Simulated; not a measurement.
NbO (Pm-3m) was relaxed and computed twice (plane waves, PAW), once with PBEsol and once with r²SCAN.

```tsv
	run 1	run 2
cell	a = b = c = 4.1910 Å, α = β = γ = 90.00°	a = 4.2171 Å, b = 4.2171 Å, c = 4.2171 Å, α = 90.00°, β = 90.00°, γ = 90.00°
ΔH_f (eV/atom)	-2.09	-2.20
B₀ by P(V) fit (GPa)	264	259
```

Problem. Which run used which functional?

Solution. Run 1 is PBEsol, run 2 is r²SCAN.

Standing as an ambient phase not checked: NbO, Pm-3m (Nb on 3c, O on 3d). All cells were relaxed under the symmetry of their starts (and spin orders); stability against distortions was not tested throughout. Rows with no word on spin ran without spin polarisation. Scalar-relativistic: spin–orbit coupling is off unless named, which matters more the heavier the elements.

Potentials: the later of the program's two PAW sets.

The program is a plane-wave DFT code.

Formation energies count from the lowest solids of the elements computed at the same level, not from gases.
